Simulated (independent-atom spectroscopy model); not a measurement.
Calculated for a thin film: kinematic factor at the mean atomic weight, Rutherford cross section in the laboratory frame with L'Ecuyer screening, area = atoms × cross section. Energy loss, isotope splitting and nuclear resonances are left out, resolution is ideal, and atoms about as light as the ion give no peak. Conditions: 0.2 MeV ¹H ions, scattering angle 170°.

**Question.** Which composition gives this spectrum?

```tsv
energy (keV)	relative intensity
178.7	39.8
186.2	23.1
194.1	100.0
```

In this model the signal per atom, relative to the largest, is 0.0995 for the peak at 178.7, 0.231 for the peak at 186.2, 1.00 for the peak at 194.1.

A. CsFeCl₃
B. CsFeCl₄
C. Cs₃Fe₂Cl₉
D. Cs₂Fe₂Cl₅

**Answer.** B. Assignments: 178.7 Cl, 186.2 Fe, 194.1 Cs. Intensity over signal per atom gives Cl 39.8/0.0995 ≈ 400, Fe 23.1/0.231 ≈ 100, Cs 100.0/1.00 ≈ 100, in the ratio 4 : 1 : 1.
